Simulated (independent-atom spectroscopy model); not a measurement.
X-ray reflectivity of Rh / Zr / C / Si

Simulated: specular X-ray reflectivity by Parratt recursion with Névot-Croce roughness and Henke factors; no beam divergence or background; θ is the grazing angle of incidence, not 2θ. Photon energy 17479.3 eV; layers from the top.

| layer | density (g/cm³) | thickness (nm) | roughness of its top (nm) |
| --- | --- | --- | --- |
| Rh | 11.16 | 19 | 0.62 |
| Zr | 6.32 | 1.69 | 0.51 |
| C | 1.94 | 11.4 | 0.56 |
| Si | 2.33 | substrate | 0.53 |

```csv
θ (°),log₁₀ R
0.06,-0.01
0.07,-0.01
0.08,-0.01
0.09,-0.01
0.1,-0.01
0.11,-0.01
0.12,-0.01
0.13,-0.02
0.14,-0.02
0.15,-0.02
0.16,-0.02
0.17,-0.03
0.18,-0.04
0.19,-0.05
0.2,-0.08
0.21,-0.18
0.22,-0.53
0.23,-1.69
0.24,-1.04
0.25,-0.82
0.26,-0.88
0.27,-1.13
0.28,-1.63
0.29,-2.46
0.3,-2.04
0.31,-1.67
0.32,-1.55
0.33,-1.58
0.34,-1.71
0.35,-1.95
0.36,-2.33
0.37,-2.81
0.38,-2.81
0.39,-2.46
0.4,-2.25
0.41,-2.18
0.42,-2.22
0.43,-2.37
0.44,-2.61
0.45,-2.94
0.46,-3.21
0.47,-3.19
0.48,-3.03
0.49,-2.92
0.5,-2.87
0.51,-2.87
0.52,-2.92
0.53,-3.02
0.54,-3.18
0.55,-3.39
```

The reflectivity stays below one half from 0.22° on. Away from its ends the grid shows 4 minima deeper than 0.02 in log₁₀ R, and log₁₀ R is -3.4 at 0.55°.
